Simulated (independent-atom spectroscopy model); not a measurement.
## ZrGa₃: calculated X-ray and electron spectroscopy data

Density 7.247 g/cm³ (from a cell in the Crystallography Open Database); formula mass 300 g/mol; mass fractions Zr 30.4 %, Ga 69.6 %.

**Core-loss edges.** Calculated core-loss signals from Born partial cross sections, each subshell integrated from its own tabulated edge; fine structure, white lines and giant resonances are missing. Listed are K, p, d and f edges from 35 to 3200 eV; where a pair is split by more than 0.35 of the window only the lower edge is given, and overlap of windows is ignored.

Conditions: 80 keV beam, collection semi-angle 10 mrad, window 200 eV.

| edge (eV) | assignment | relative intensity | cross section (b) |
| --- | --- | --- | --- |
| 100 | Ga M2,3 | 99.1 | 27000 |
| 179 | Zr M4,5 | 100.0 | 81800 |
| 330 | Zr M2,3 | 8.5 | 6940 |
| 1116 | Ga L2,3 | 3.5 | 954 |
| 2223 | Zr L3 | 0.076 | 62.5 |

**X-ray optical constants.** With n = 1 − δ + iβ, δ and β are computed by summing Henke factors over the formula unit; they are rough near edges. The attenuation length counts photoabsorption alone, and no critical angle is given where β exceeds 0.3 δ.

```csv
hν (eV),δ,β,attenuation length (μm),critical angle (°)
277,7.849e-03,7.099e-03,0.0502,–
392.4,5.272e-03,3.272e-03,0.0768,–
524.9,3.390e-03,1.485e-03,0.127,–
676.8,2.147e-03,6.719e-04,0.217,–
1740,3.950e-04,1.172e-04,0.484,1.61
1760,3.869e-04,1.126e-04,0.498,1.59
1960,3.144e-04,7.711e-05,0.653,1.44
10800,1.073e-05,1.052e-06,8.69,0.265
17479.3,4.286e-06,1.809e-07,31.2,0.168
```

The total electron density is 1.93 per Å³.

**Photoelectron survey.** Simulated without chemical shifts from Dirac-Slater cross sections, dipole angular factors and TPP-2M paths; analyser transmission is flat. The TPP-2M gap parameter is set to 0, which shortens the paths if the solid is an insulator. Listed are full shells bound by more than 14 eV, with kinetic energy above 150 eV and area above 1 % of the strongest (a doublet is listed only if both partners pass the cuts on binding and kinetic energy, and then whole if its stronger partner passes 1 %); Auger lines and the 2s levels of N, O and F are left out, and shallow levels are bands in real solids.

Conditions: photon energy 1253.6 eV, 45° between source and analyser.

Peaks as binding energy (eV) (assignment, relative intensity): 18.7 (Ga 3d, 70.2), 27.1 (Zr 4p3/2, 10.7), 28.5 (Zr 4p1/2, 5.5), 50.6 (Zr 4s, 5.1), 100.0 (Ga 3p3/2, 100.0), 103.5 (Ga 3p1/2, 51.8), 159.5 (Ga 3s, 44.7), 178.8 (Zr 3d5/2, 74.0), 181.1 (Zr 3d3/2, 50.6), 329.8 (Zr 3p3/2, 64.5), 343.5 (Zr 3p1/2, 32.5), 430.3 (Zr 3s, 22.0).

**Electron mean free paths.** Computed with TPP-2M (inelastic) and free-atom Dirac partial waves (elastic, transport); the effective attenuation length for overlayers is L = λ(1 − 0.738 ω) with albedo ω = λ/(λ + λ_tr). The TPP-2M gap parameter is set to 0, which shortens the paths if the solid is an insulator. Both formulas are extrapolated above 2 keV.

TPP-2M valence count per formula unit: 13; free-electron plasmon energy 16.1 eV.

| energy (eV) | inelastic λ (nm) | elastic (nm) | transport (nm) | albedo | attenuation length (nm) |
| --- | --- | --- | --- | --- | --- |
| 200 | 0.726 | 0.380 | 1.07 | 0.405 | 0.509 |
| 500 | 1.29 | 0.595 | 2.10 | 0.380 | 0.928 |
| 591 | 1.45 | 0.651 | 2.51 | 0.366 | 1.06 |
| 700 | 1.64 | 0.713 | 3.01 | 0.352 | 1.21 |
| 1000 | 2.13 | 0.867 | 4.60 | 0.317 | 1.64 |
| 1200 | 2.45 | 0.962 | 5.83 | 0.296 | 1.92 |
| 1400 | 2.76 | 1.05 | 7.11 | 0.280 | 2.19 |
| 4460 | 6.99 | 2.12 | 37.1 | 0.159 | 6.18 |
